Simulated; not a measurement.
Here is the system:

AlCo$_{3}$:
```yaml
crystal:
  lattice:
    - [3.52924, 0.00000, 0.00000]
    - [0.00000, 3.52924, 0.00000]
    - [0.00000, 0.00000, 3.52924]
  atoms:
    - { symbol: Al, position: [0.00000, 0.00000, 0.00000] }
    - { symbol: Co, position: [0.50000, 0.50000, 0.00000] }
    - { symbol: Co, position: [0.00000, 0.50000, 0.50000] }
    - { symbol: Co, position: [0.50000, 0.00000, 0.50000] }
```
The run is spin-polarised.

This is the PBEsol-relaxed structure.

Problem. All from the unnamed program at the PBEsol level (PAW), unless another level is named. Predict the magnetic order.

Solution. ferromagnetic.

Space group Pm-3m (Cu3Au type). The first step of the workflow began from a Materials Project structure, measured or hypothetical; the Crystallography Open Database copy checked does not list it. With Al and Co taken as one species the cell has the higher symmetry Fm-3m, so it may be an ordered model of a mixed-site phase. Whether it is the stable phase at ambient conditions was not checked. The PBEsol relaxation kept the symmetry of its start; its stability against distortions is not shown here. The final state is ferromagnetic, chosen from 4 collinear starts compared on coarse meshes (ties went to the first, and starts can fall back to one state), not a proven ground state.

Potentials: the later of the program's two PAW sets.
